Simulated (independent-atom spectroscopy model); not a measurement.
Neutron scattering length density of Dy₃Mg₂MnS₈

Material: Dy₃Mg₂MnS₈, density 4.257 g/cm³ (from a DFT-relaxed cell). Calculated from tabulated bound coherent scattering lengths (real part) and cross sections, with absorption scaled as 1/v; nuclear scattering only. The compound holds a resonant absorber, so the scattering length and the 1/v rule are uncertain.

Input settings:

```yaml
task: "neutron"
elements: ["Dy", "Mg", "Mn", "S"]
counts: [3, 2, 1, 8]
density: 4.257   # g/cm^3
wavelength: 1.54   # A
hydrogen: "none present"
```

Wavelength 1.54 Å.

| Property | Result |
| --- | --- |
| Scattering length density | 2.43 × 10⁻⁶ Å⁻² |
| Absorption coefficient | 7.77 cm⁻¹ |
| Incoherent coefficient | 0.495 cm⁻¹ |
| N × coherent cross section (no crystal structure) | 0.378 cm⁻¹ |
| 1/e length, absorption and incoherent | 1.21 mm |
| X-ray scattering length density at Cu Kα (rₑNΣf₁, Henke) | 29.7 × 10⁻⁶ Å⁻² |
